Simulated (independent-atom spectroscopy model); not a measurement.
# X-ray reflectivity of V / Si

Simulated: specular X-ray reflectivity by Parratt recursion with Névot-Croce roughness and Henke factors; no beam divergence or background; θ is the grazing angle of incidence, not 2θ. Photon energy 10000 eV; layers from the top.

```
layer  density (g/cm³)  thickness (nm)  roughness of its top (nm)
    V             5.29            18.4                       0.42
   Si             2.33       substrate                       0.12
```

(θ (°), log₁₀ R): (0.090, -0.02), (0.130, -0.03), (0.170, -0.05), (0.210, -0.09), (0.250, -0.21), (0.290, -0.74), (0.330, -1.71), (0.370, -1.33), (0.410, -1.59), (0.450, -2.42), (0.490, -2.40), (0.530, -2.10), (0.570, -2.26), (0.610, -2.91), (0.650, -3.27), (0.690, -2.73), (0.730, -2.70), (0.770, -3.08), (0.810, -3.99), (0.850, -3.45), (0.890, -3.14), (0.930, -3.25), (0.970, -3.83), (1.010, -4.47), (1.050, -3.69), (1.090, -3.53), (1.130, -3.76), (1.170, -4.61), (1.210, -4.56), (1.250, -3.95), (1.290, -3.90), (1.330, -4.26), (1.370, -5.60), (1.410, -4.65), (1.450, -4.22), (1.490, -4.26), (1.530, -4.77), (1.570, -6.76), (1.610, -4.79), (1.650, -4.49), (1.690, -4.62), (1.730, -5.29), (1.770, -6.03), (1.810, -4.94), (1.850, -4.76), (1.890, -4.98), (1.930, -5.83), (1.970, -5.81), (2.010, -5.12), (2.050, -5.03), (2.090, -5.32), (2.130, -6.23), (2.170, -5.77), (2.210, -5.31), (2.250, -5.30), (2.290, -5.65), (2.330, -6.34), (2.370, -5.81), (2.410, -5.50), (2.450, -5.56)

The reflectivity stays below one half from 0.29° on. Away from its ends the grid shows 12 minima deeper than 0.02 in log₁₀ R, and log₁₀ R is -5.6 at 2.45°.
